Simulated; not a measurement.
Rb₂NaScCl₆ in space group Fm-3m (No. 225; Rb on 8c, Na on 4b, Sc on 4a, Cl on 24e) at seven volumes, r²SCAN in a plane-wave PAW code, atoms relaxed in a fixed cubic cell at each. One row is withheld.

```csv
V (Å³/atom),P (GPa),gap on the k-mesh (eV)
25.373,2.92,4.45
26.210,1.75,4.43
27.046,?,?
27.883,-0.01,4.39
28.719,-0.65,4.38
29.556,-1.18,4.36
30.392,-1.62,4.35
```

Fit the shown pressures and predict the withheld one.

P = (3/2)B₀(x^(7/2) − x^(5/2))[1 + (3/4)(B′ − 4)(x − 1)] with x = (V₀/V)^(2/3). Least squares on the six rows gives V₀ = 27.878 Å³/atom, B₀ = 23.9 GPa, B′ = 5.59. At V = 27.046, x = 1.0204 and P = 0.79 GPa. The run itself gave 0.79 GPa.

Do the same for the gap.

A parabola in y = ln(V/V₀) gives E_g = 4.39 + (-0.6)y + (1)y² eV; at y = -0.0303 that is 4.41 eV. The run gave 4.41 eV.

The workflow started from a Materials Project entry (that database holds measured and hypothetical structures alike); the Crystallography Open Database copy checked does not list it. Whether it is the stable phase at ambient conditions was not checked. Symmetry was held in the r²SCAN relaxation; its stability against distortions is not shown here. The run is not spin-polarised. Spin–orbit coupling is left out wherever it is not named.

Potentials: the later of the program's two PAW sets.
